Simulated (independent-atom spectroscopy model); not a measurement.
Angle-resolved photoemission from 0.71 nm CdTe on MgO

Simulated: angle-resolved photoelectron peak ratio of a uniform film on a substrate, with effective attenuation lengths from TPP-2M inelastic mean free paths (nominal band gaps) corrected for elastic scattering by the single-scattering albedo, Dirac-Hartree-Slater cross sections, magic-angle geometry in the dipole approximation. Angles are from the surface normal. Film CdTe (5.77 g/cm³) on MgO (3.58 g/cm³), photon energy 1486.7 eV, peaks Te 3d5/2 (film) and Mg 1s (substrate).

Attenuation lengths: 1.54 nm for the film peak in the film, 0.523 nm for the substrate peak in the film and 0.545 nm in the substrate.

The ratio is R = R∞·[1 − exp(−d/(L_f cos θ))]/exp(−d/(L_s cos θ)), with L_f and L_s the first two lengths and R∞ = 1.181 the ratio of the bulk signals, which holds the third.

```
emission angle (°)  film/substrate ratio
                 0                  1.70
                10                  1.76
                20                  1.95
                30                  2.34
                40                  3.15
                45                  3.87
                50                  5.01
                55                  6.97
```
